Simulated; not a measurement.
A starting guess for Sb:

```xyz
2
Lattice="2.1727 1.2544 3.7478 -2.1727 1.2544 3.7478 0.0000 -2.5088 3.7478" Properties=species:S:1:pos:R:3 pbc="T T T"
Sb     0.0000     0.0000     2.6197
Sb     0.0000     0.0000     8.6236
```

Problem. What pressure and largest force component does DFT-r²SCAN with PAW potentials find here?

Solution. 0.9 GPa and 0.01 eV/Å.

Problem. Cell and atoms are relaxed under the start's symmetry. What changes?

Solution. The volume grows by 2.9 % and the energy changes by -3 meV/atom; space group R-3m. Structure at the end of this first relaxation, on a coarse k-mesh:
```xyz
2
Lattice="2.1751 1.2558 3.8481 -2.1751 1.2558 3.8481 0.0000 -2.5116 3.8481" Properties=species:S:1:pos:R:3 pbc="T T T"
Sb     0.0000     0.0000     2.6698
Sb     0.0000     0.0000     8.8744
```

The cell was relaxed with r²SCAN under the symmetry of its start. Scalar-relativistic: spin–orbit coupling is off unless named, which matters more the heavier the elements.

Potentials: the later of the program's two PAW sets.
